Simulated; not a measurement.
Hf2CO2:
```xyz
5
Lattice="3.2742 0.0000 0.0000 -1.6371 2.8355 0.0000 0.0000 0.0000 36.0000" Properties=species:S:1:pos:R:3 pbc="T T F"
O      0.0000     1.8904    15.6868
Hf     1.6371     0.9452    16.6209
C      0.0000     0.0000    18.0000
Hf     0.0000     1.8904    19.3791
O      1.6371     0.9452    20.3132
```
The layer is periodic in x and y and isolated along z.

Relaxed with PBE. Special points in fractions of this cell's reciprocal vectors: Γ (0.000, 0.000, 0.000); M (0.500, 0.000, 0.000); K (0.333, 0.333, 0.000).

**Question.** List the band energies nearest the valence-band maximum at these points for DFT-PBE with PAW potentials.

**Answer.** In eV from the valence-band maximum; about four levels below and three above (degenerate sets whole), none deeper than 8.9 eV; points with the same levels are listed once.

| k | below | above |
|---|---|---|
| Γ | -4.24 -1.38 0.00 0.00 | 2.24 2.24 2.59 |
| M | -3.76 -3.07 -1.49 -1.15 | 0.99 3.52 4.67 |
| K | -3.88 -3.88 -2.47 -2.42 -2.42 | 2.57 3.55 3.55 |

Space group P-3m1 (M2XT2 MXene (fcc sites)-type). The layer was typed in or built on a layer type; whether it exists free-standing was not checked. Symmetry was held in the PBE relaxation; its stability against distortions is not shown here. No spin polarisation was allowed. Scalar-relativistic: spin–orbit coupling is off unless named, which matters more the heavier the elements.

Potentials: the later of the program's two PAW sets.
